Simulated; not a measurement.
A starting guess for TaAg:

```yaml
crystal:
  lattice:
    - [1.63452, -4.97009, 0.00000]
    - [1.63452, 4.97009, 0.00000]
    - [0.00000, 0.00000, 4.10231]
  atoms:
    - { symbol: Ta, position: [0.63900, 0.36100, 0.25000] }
    - { symbol: Ag, position: [0.91800, 0.08200, 0.25000] }
    - { symbol: Ta, position: [0.36100, 0.63900, 0.75000] }
    - { symbol: Ag, position: [0.08200, 0.91800, 0.75000] }
```

Q: What pressure and largest force component does PBEsol in a plane-wave PAW code find here?

A: 14.4 GPa and 2.21 eV/Å.

Q: Cell and atoms are relaxed under the start's symmetry. What changes?

A: The volume grows by 2.2 % and the energy changes by -565 meV/atom; space group Cmcm. Structure at the end of this first relaxation, on a coarse k-mesh:
```yaml
crystal:
  lattice:
    - [1.33613, -5.65657, 0.00000]
    - [1.33613, 5.65657, 0.00000]
    - [0.00000, 0.00000, 4.50524]
  atoms:
    - { symbol: Ta, position: [0.68082, 0.31918, 0.25000] }
    - { symbol: Ag, position: [0.93599, 0.06401, 0.25000] }
    - { symbol: Ta, position: [0.31918, 0.68082, 0.75000] }
    - { symbol: Ag, position: [0.06401, 0.93599, 0.75000] }
```

The start of the workflow was typed in or built on a structure type; neither database checked (COD, Materials Project) lists it. Whether it is the stable phase at ambient conditions was not checked. Symmetry was held in the PBEsol relaxation; whether a distortion lowers the energy is not shown. No spin polarisation was allowed. Its formation energy is positive at this level, so the cell may be metastable or incomplete. Spin–orbit coupling is left out wherever it is not named.

Potentials: the later of the program's two PAW sets.
